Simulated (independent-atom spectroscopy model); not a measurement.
**X-ray reflectivity of Pt / SrTiO₃**

Calculated: specular X-ray reflectivity by Parratt recursion with Névot-Croce roughness and Henke factors; no beam divergence or background; θ is the grazing angle of incidence, not 2θ. Photon energy 8047.8 eV; layers from the top.

```
 layer  density (g/cm³)  thickness (nm)  roughness of its top (nm)
    Pt            21.06            5.45                       0.99
SrTiO₃             5.12       substrate                       0.65
```

(θ (°), log₁₀ R): (0.100, -0.02), (0.150, -0.03), (0.200, -0.04), (0.250, -0.05), (0.300, -0.07), (0.350, -0.11), (0.400, -0.15), (0.450, -0.21), (0.500, -0.28), (0.550, -0.39), (0.600, -0.52), (0.650, -0.69), (0.700, -0.91), (0.750, -1.17), (0.800, -1.49), (0.850, -1.88), (0.900, -2.40), (0.950, -3.19), (1.000, -5.38), (1.050, -3.43), (1.100, -3.05), (1.150, -2.91), (1.200, -2.89), (1.250, -2.93), (1.300, -3.01), (1.350, -3.14), (1.400, -3.31), (1.450, -3.51), (1.500, -3.74), (1.550, -3.99), (1.600, -4.26), (1.650, -4.51), (1.700, -4.69), (1.750, -4.76), (1.800, -4.78), (1.850, -4.80), (1.900, -4.83), (1.950, -4.89), (2.000, -4.97), (2.050, -5.08)

The reflectivity stays below one half from 0.55° on. Away from its ends the grid shows 1 minimum deeper than 0.02 in log₁₀ R, and log₁₀ R is -5.1 at 2.05°.
